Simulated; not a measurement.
### Question
CaCd$_{2}$As$_{2}$ in space group P-3m1 (No. 164; Ca on 1a, Cd on 2d, As on 2d) is relaxed with DFT-r²SCAN with PAW potentials. What lattice parameters of the conventional cell result?

### Answer
a = 4.408 Å, c = 7.195 Å.

### Question
Give the free coordinates with the occupied sites.

### Answer
In one choice of origin and axes:

```
atom  site  symmetry       x       y       z
----  ----  --------  ------  ------  ------
Ca      1a      -3m.  0.0000  0.0000  0.0000
Cd      2d       3m.  0.6667  0.3333  0.3663
As      2d       3m.  0.3333  0.6667  0.2375
```

### Question
Is it a metal or does it have a gap at this level?

### Answer
A gap of 0.77 eV, direct.

The workflow started from a Materials Project entry (that database holds measured and hypothetical structures alike); the Crystallography Open Database files this formula in space group No. 164, but the cells were not matched. Its standing as an ambient phase is unchecked. Symmetry was held in the r²SCAN relaxation; whether a distortion lowers the energy is not shown. Scalar-relativistic: spin–orbit coupling is off unless named, which matters more the heavier the elements.

Potentials: the later of the program's two PAW sets.
